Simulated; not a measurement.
KMnF₃:
```
CELL_PARAMETERS angstrom
      0.00000     4.17595     4.17595
      4.17595     0.00000     4.17595
      4.17595     4.17595     0.00000
ATOMIC_POSITIONS crystal
  K  0.25000 0.25000 0.25000
  Mn 0.00000 0.00000 0.00000
  F  0.75000 0.25000 0.25000
  F  0.75000 0.25000 0.75000
  F  0.75000 0.75000 0.25000
  K  0.75000 0.75000 0.75000
  Mn 0.50000 0.50000 0.50000
  F  0.25000 0.75000 0.75000
  F  0.25000 0.75000 0.25000
  F  0.25000 0.25000 0.75000
```
The run is spin-polarised; directions of the spins, atom by atom: 0 ↑ 0 0 0 0 ↓ 0 0 0.

Relaxed with r²SCAN.

Question: Map the electron localisation function on the plane through (0.250, 0.250, 0.250) spanned by u = [1, 0, 0] and v = [-1, 1, 1] in lattice vectors, from r²SCAN in a plane-wave PAW code.

Answer: x is the fraction of u, y of v (the angle between them is 90°; rows are the nearest grid lines); atoms in the plane: K at (0.00, 0.00), Mn at (0.50, 0.75), F at (0.50, 0.00), K at (0.00, 0.50), Mn at (0.50, 0.25), F at (0.50, 0.50).
```
|+*%@@%-  .*%@%*=*%@%*.  -%@@%*+|
|@@@@@#:  .=#%%%%%%%#=.  :#@@@@@|
|@@@@%=    :+#%%%%%#+:    =%@@@@|
|##*-.          ..         .-*##|
|           .:=+++=:.           |
|          .-+#@@@#+-.          |
|          .-*%@@@%*-.          |
|          .:=*#%#*=:.          |
|--.         ..:::..         .--|
|@@%#+.     .-==++=-.     .+#%@@|
|@@@@%=    :+#%%%%%#+:    =%@@@@|
|#%@@@%-  .+%%%#*#%%%+.  -%@@@%#|
|#%@@@%-  .+%%%#*#%%%+.  -%@@@%#|
|@@@@%=    :+#%%%%%#+:    =%@@@@|
|@@%#+.     .-==+==-.     .+#%@@|
|--.         ..:::..         .--|
|          .:=*#%#*=:.          |
|          .-*%@@@%*-.          |
|          .-+#@@@#+-.          |
|           .:=+++=:.           |
|##*-.         ...         .-*##|
|@@@@%=    :+#%%%%%#+:    =%@@@@|
|@@@@@#:  .=#%%%%%%%#=.  :#@@@@@|
|+*%@@%-  .*%@%*=*%@%*.  -%@@%*+|
```
Scale: ten equal steps from 0.003 (start of ' ') to 0.905 (end of '@'), in the order ' .:-=+*#%@'; x runs from 0.000 to 1.00, y from 0.000 (bottom) to 1.00 (top).

The density is the valence pseudo-density with augmentation charge, so density and ELF within about 1 Å of a nucleus are not all-electron values.

Space group Pm-3m (cubic perovskite). The first step of the workflow began from a Materials Project structure, measured or hypothetical; the Crystallography Open Database files this formula in space group No. 221, but the cells were not matched. Whether it is the stable phase at ambient conditions was not checked. The cell was relaxed with r²SCAN under the symmetry of its start, as lowered by the spin order; whether a distortion lowers the energy is not shown. Magnetic state: antiferromagnetic, chosen from 4 collinear starts compared on coarse meshes (ties went to the first, and starts can fall back to one state), not a proven ground state. Other orbital occupations within this spin state were not tried. No Hubbard U is applied.

Potentials: the later of the program's two PAW sets.
